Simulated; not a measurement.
Data:

CaGaN:
```xyz
6
Lattice="3.5903 0.0000 0.0000 0.0000 3.5903 0.0000 0.0000 0.0000 7.5635" Properties=species:S:1:pos:R:3 pbc="T T T"
Ca     1.7952     0.0000     4.9050
Ca     0.0000     1.7952     2.6585
Ga     0.0000     1.7952     6.9337
Ga     1.7952     0.0000     0.6298
N      0.0000     1.7952     5.0713
N      1.7952     0.0000     2.4922
```

This is the PBE-relaxed structure.

### Question
All from the unnamed program at the PBE level (PAW), unless another level is named. Predict the electronic character.

### Answer
metallic (no gap).

### Question
Predict the density of states at the Fermi level.

### Answer
0.15 states/eV per atom (mean over ±0.08 eV).

### Question
Predict the formation energy from the elements (no fitted shifts).

### Answer
-0.70 eV/atom.

### Question
What about the gap with spin–orbit coupling?

### Answer
none (metallic).

Space group P4/nmm. The first step of the workflow began from a Materials Project structure, measured or hypothetical; the Crystallography Open Database files this formula in space group No. 129, but the cells were not matched. Whether it is the stable phase at ambient conditions was not checked. The PBE relaxation kept the symmetry of its start; of distortions, only those at the zone centre were tested. The references are the lowest solids computed at this level, not always the standard phases (solids in place of the gases). Scalar-relativistic: spin–orbit coupling is off unless named, which matters more the heavier the elements.

Potentials: the later of the program's two PAW sets.
